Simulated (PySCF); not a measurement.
## H2AlBr (SMILES [AlH2][Br]): values from several kinds of calculation

| quantity | value | level | conditions |
|---|---|---|---|
| dipole moment | 1.28 D | B3LYP/def2-TZVPD, PySCF | [1] |
| dipole moment | 1.35 D | ωB97X/def2-TZVPD, PySCF | [1] |
| highest occupied level | -8.05 eV | B3LYP/def2-TZVPD, PySCF | [1] |
| highest occupied level | -10.62 eV | ωB97X/def2-TZVPD, PySCF | [1] |
| mean static polarisability | 51.4 bohr³ | B3LYP/def2-TZVPD, PySCF | [1] |
| mean static polarisability | 50.3 bohr³ | ωB97X/def2-TZVPD, PySCF | [1] |
| orbital gap | 6.07 eV | B3LYP/def2-TZVPD, PySCF | [1] |
| orbital gap | 10.75 eV | ωB97X/def2-TZVPD, PySCF | [1] |

[1] gas phase, geometry B3LYP-D3(BJ)/def2-TZVP.

Levels differ between rows, so values are not all on one footing.
